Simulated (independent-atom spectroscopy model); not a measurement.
## Ion backscattering of LiV₃O₂F₆

Material: LiV₃O₂F₆, density 3.701 g/cm³ (from a DFT-relaxed cell). Simulated ion backscattering from a thin film (Rutherford cross sections with L'Ecuyer screening, mean atomic weights, no energy loss or resonances); ideal resolution, and atoms about as light as the ion give no peak.

Input settings:

```yaml
task: "rbs"
elements: ["Li", "V", "O", "F"]
counts: [1, 3, 2, 6]
density: 3.701   # g/cm^3
ion: "He"
ion_energy: 2.0   # MeV
scattering_angle: 150   # deg
```

Conditions: 2 MeV ⁴He ions, scattering angle 150°.

```tsv
energy (keV)	assignment	relative intensity	kinematic factor	cross section (b/sr)
169	Li	0.28	0.0844	0.00652
770	O	7.3	0.3848	0.0850
900	F	28.7	0.4498	0.111
1491	V	100.0	0.7454	0.776
```
